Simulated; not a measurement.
**Question.** Each is relaxed and computed with DFT-r²SCAN with PAW potentials. Which is the only one with a gap?
(A) Co2Si, P4/nmm (Co on 2a, Co on 2c, Si on 2c)
(B) Ru2C, P4/nmm (Ru on 2a, Ru on 2c, C on 2c)
(C) CaO, P4/nmm (Ca on 2c, O on 2a)
(D) SiRu2, P4/nmm (Ru on 2a, Ru on 2c, Si on 2c)

**Answer.** C, CaO, P4/nmm (Ca on 2c, O on 2a). CaO: gap 4.06 eV (indirect); Co2Si: metal; Ru2C: metal; SiRu2: metal. Spin orders computed, not proven ground states: Co2Si, P4/nmm (Co on 2a, Co on 2c, Si on 2c) ferromagnetic. Constructed cells (a structure type filled with these elements, in neither database checked): Co2Si, P4/nmm (Co on 2a, Co on 2c, Si on 2c); Ru2C, P4/nmm (Ru on 2a, Ru on 2c, C on 2c); SiRu2, P4/nmm (Ru on 2a, Ru on 2c, Si on 2c). Typed or built starts, not in the databases checked: CaO, P4/nmm (Ca on 2c, O on 2a). Not the usual ambient phase: CaO, P4/nmm (Ca on 2c, O on 2a). All cells were relaxed under the symmetry of their starts (and spin orders); stability against distortions was not tested throughout. Rows with no word on spin ran without spin polarisation. Scalar-relativistic: spin–orbit coupling is off unless named, which matters more the heavier the elements.

Potentials: the earlier of the program's two PAW sets. The files were generated under PBE; for other functionals the program regenerates the frozen cores, and for LDA and PBEsol the local potential too.
